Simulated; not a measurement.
With PBEsol (plane waves, PAW), LaWN3 in the trigonal phase (R3c; La on 6a, W on 6a, N on 18b) relaxes to a = 5.648 Å, c = 13.730 Å. Against the elements it lies at -1.14 eV/atom, with no fitted shifts.

It is gapped at this level: 0.98 eV (indirect). HSE06 on the same cell gives 1.74 eV. Gap from PBEsol with spin–orbit coupling: 0.93 eV. The electron mass is 0.55, 0.69, 0.76 mₑ (principal values). The hole mass is 1.00, 2.3, 2.6 mₑ (principal values).

An equation-of-state fit gives a bulk modulus of 195 GPa. The relaxed-ion elastic constants in GPa are C11 = 349, C12 = 192, C13 = 113, C14 = 43.9, C33 = 302, C44 = 63.7. The elastic constants imply a Debye temperature near 373 K. Perturbation theory gives ε∞ = 15.6 (xx = yy), 12.6 (zz). Letting the ions move raises it to ε0 = 108 (xx = yy), 41.9 (zz). Born charges are La +4.40, W +9.10, N -4.50 e. The phonon dispersion is stable (no imaginary branch). Without the LO–TO term the highest mode at Γ lies at 120.6 meV.

The workflow started from a Materials Project entry (that database holds measured and hypothetical structures alike); the Crystallography Open Database copy checked does not list it. Whether it is the stable phase at ambient conditions was not checked. The cell was relaxed with PBEsol under the symmetry of its start. No spin polarisation was allowed. The references are the lowest solids computed at this level, not always the standard phases (solids in place of the gases). Spin–orbit coupling is left out wherever it is not named.

Potentials: the later of the program's two PAW sets.
